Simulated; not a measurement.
Cr$_{2}$CO$_{2}$:
```
CELL_PARAMETERS angstrom
      2.68792     0.00000     0.00000
     -1.34396     2.32780     0.00000
      0.00000     0.00000    36.00000
ATOMIC_POSITIONS crystal
  O  0.00000 0.00000 0.43313
  Cr 0.66667 0.33333 0.46433
  C  0.00000 0.00000 0.50000
  Cr 0.33333 0.66667 0.53567
  O  0.00000 0.00000 0.56687
```
Free-standing layer in the xy plane with vacuum along z and no interaction between images.

Relaxed with PBE. Special points in fractions of this cell's reciprocal vectors: Γ (0.000, 0.000, 0.000); M (0.500, 0.000, 0.000); K (0.333, 0.333, 0.000).

Problem. List the band energies nearest the Fermi level at these points for PBE in a plane-wave PAW code.

Solution. In eV from the Fermi level; about four levels below and three above (degenerate sets whole), none deeper than 8.9 eV; points with the same levels are listed once.

```tsv
k	below	above
Γ	-1.90 -1.90 -0.98 -0.22 -0.22	0.24 1.17 2.03 2.03
M	-3.63 -1.63 -1.62 -1.02	0.04 1.14 1.48
K	-3.44 -2.37 -0.28 -0.28	0.96 0.96 2.44
```

Space group P-3m1 (M2XT2 MXene (hcp sites)-type). The layer was typed in or built on a layer type; whether it exists free-standing was not checked. The PBE relaxation kept the symmetry of its start; its stability against distortions is not shown here. The workflow began spin-polarised and lost its moments. No Hubbard U is applied. The compound may be a true metal, but semilocal functionals without U, or a wrong spin order, can also close a gap.

Potentials: the later of the program's two PAW sets.
